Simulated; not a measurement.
PbS with Se replacing S: a run for the field gradients

```yaml
crystal:
  lattice:
    - [0.0, 8.89725, 8.89725]
    - [8.89725, 0.0, 8.89725]
    - [8.89725, 8.89725, 0.0]
  atoms:
    - { symbol: Pb, position: [0.0, 0.0, 0.0] }
    - { symbol: Pb, position: [0.0, 0.0, 0.3333333333] }
    - { symbol: Pb, position: [0.0, 0.0, 0.6666666667] }
    - { symbol: Pb, position: [0.0, 0.3333333333, 0.0] }
    - { symbol: Pb, position: [0.0, 0.3333333333, 0.3333333333] }
    - { symbol: Pb, position: [0.0, 0.3333333333, 0.6666666667] }
    - { symbol: Pb, position: [0.0, 0.6666666667, 0.0] }
    - { symbol: Pb, position: [0.0, 0.6666666667, 0.3333333333] }
    - { symbol: Pb, position: [0.0, 0.6666666667, 0.6666666667] }
    - { symbol: Pb, position: [0.3333333333, 0.0, 0.0] }
    - { symbol: Pb, position: [0.3333333333, 0.0, 0.3333333333] }
    - { symbol: Pb, position: [0.3333333333, 0.0, 0.6666666667] }
    - { symbol: Pb, position: [0.3333333333, 0.3333333333, 0.0] }
    - { symbol: Pb, position: [0.3333333333, 0.3333333333, 0.3333333333] }
    - { symbol: Pb, position: [0.3333333333, 0.3333333333, 0.6666666667] }
    - { symbol: Pb, position: [0.3333333333, 0.6666666667, 0.0] }
    - { symbol: Pb, position: [0.3333333333, 0.6666666667, 0.3333333333] }
    - { symbol: Pb, position: [0.3333333333, 0.6666666667, 0.6666666667] }
    - { symbol: Pb, position: [0.6666666667, 0.0, 0.0] }
    - { symbol: Pb, position: [0.6666666667, 0.0, 0.3333333333] }
    - { symbol: Pb, position: [0.6666666667, 0.0, 0.6666666667] }
    - { symbol: Pb, position: [0.6666666667, 0.3333333333, 0.0] }
    - { symbol: Pb, position: [0.6666666667, 0.3333333333, 0.3333333333] }
    - { symbol: Pb, position: [0.6666666667, 0.3333333333, 0.6666666667] }
    - { symbol: Pb, position: [0.6666666667, 0.6666666667, 0.0] }
    - { symbol: Pb, position: [0.6666666667, 0.6666666667, 0.3333333333] }
    - { symbol: Pb, position: [0.6666666667, 0.6666666667, 0.6666666667] }
    - { symbol: Se, position: [0.1666666667, 0.1666666667, 0.1666666667] }
    - { symbol: S, position: [0.1666666667, 0.1666666667, 0.5] }
    - { symbol: S, position: [0.1666666667, 0.1666666667, 0.8333333333] }
    - { symbol: S, position: [0.1666666667, 0.5, 0.1666666667] }
    - { symbol: S, position: [0.1666666667, 0.5, 0.5] }
    - { symbol: S, position: [0.1666666667, 0.5, 0.8333333333] }
    - { symbol: S, position: [0.1666666667, 0.8333333333, 0.1666666667] }
    - { symbol: S, position: [0.1666666667, 0.8333333333, 0.5] }
    - { symbol: S, position: [0.1666666667, 0.8333333333, 0.8333333333] }
    - { symbol: S, position: [0.5, 0.1666666667, 0.1666666667] }
    - { symbol: S, position: [0.5, 0.1666666667, 0.5] }
    - { symbol: S, position: [0.5, 0.1666666667, 0.8333333333] }
    - { symbol: S, position: [0.5, 0.5, 0.1666666667] }
    - { symbol: S, position: [0.5, 0.5, 0.5] }
    - { symbol: S, position: [0.5, 0.5, 0.8333333333] }
    - { symbol: S, position: [0.5, 0.8333333333, 0.1666666667] }
    - { symbol: S, position: [0.5, 0.8333333333, 0.5] }
    - { symbol: S, position: [0.5, 0.8333333333, 0.8333333333] }
    - { symbol: S, position: [0.8333333333, 0.1666666667, 0.1666666667] }
    - { symbol: S, position: [0.8333333333, 0.1666666667, 0.5] }
    - { symbol: S, position: [0.8333333333, 0.1666666667, 0.8333333333] }
    - { symbol: S, position: [0.8333333333, 0.5, 0.1666666667] }
    - { symbol: S, position: [0.8333333333, 0.5, 0.5] }
    - { symbol: S, position: [0.8333333333, 0.5, 0.8333333333] }
    - { symbol: S, position: [0.8333333333, 0.8333333333, 0.1666666667] }
    - { symbol: S, position: [0.8333333333, 0.8333333333, 0.5] }
    - { symbol: S, position: [0.8333333333, 0.8333333333, 0.8333333333] }
kpoints:
  mp_grid: { grid: [2, 2, 2] }
scf:
  occupations: { method: fermi_dirac, width: 0.01 }
hamiltonian:
  xc: pbe
  pseudopotentials: { kind: nc }
  dispersion: d3bjatm
output:
  forces: true
  stress: true
  populations: true
  efg: { quadrupole_moments_barn: { S: -0.0694 }, contact_densities: true }
```

```sh
dft run input.yaml --threads 4 --pin off --max-ram 8192MiB --backend cpu --events-out ev --progress --plain --runs-dir out
```

(1) What happens when this input is run?

Results:

(1) The program refused the input. The program says:

```
Error: output.efg without hamiltonian.pseudopotentials.kind: paw|paw_fr|all_electron or hamiltonian.pseudopotentials.kind: all_electron — the all-electron EFG reconstruction needs the PAW one-centre densities; drop the efg request, or set kind: paw (paw_fr under spin-orbit coupling) (under a functional that reads the kinetic-energy density, kind: paw is refused in some combinations and carries risks of its own in the rest: see hamiltonian.xc for the refusals and hamiltonian.pseudopotentials.kind for the risks, both in the input reference; kind: paw is refused beside gw.static_remainder)
```

Against a sound input the change was `hamiltonian.dispersion`: not typed → d3bjatm; `hamiltonian.pseudopotentials`: {kind: paw} → {kind: nc}. The message points to `hamiltonian.pseudopotentials`.

With the sound settings the run converges and gives V_zz (10²¹ V/m²) Pb1 -0.018 (η 0.00), Pb2 -4.04 (η 0.00), Pb6 0.061 (η 0.18), S29 0.078 (η 0.32), S32 -0.007 (η 0.00), S42 -0.044 (η 0.00), and under 0.004 at the other sites; a site carries the number of its first atom in the input. The defect repeats with the cell of 54 atoms, so it feels its images: sites between two images don't show the values beside a lone defect, and zeros or small values of η there can come from the images' arrangement. Spin–orbit coupling is left out, which by the program's warning shifts gradients at and beside heavy atoms such as Pb by some per cent, and by up to a factor of two. With a gap of 0.3 eV on this mesh, small gradients can still move by 0.1 × 10²¹ V/m² or more as the k-mesh gets denser. The neighbours have not yet relaxed around the defect (largest force 0.34 eV/Å), so a real crystal will differ.
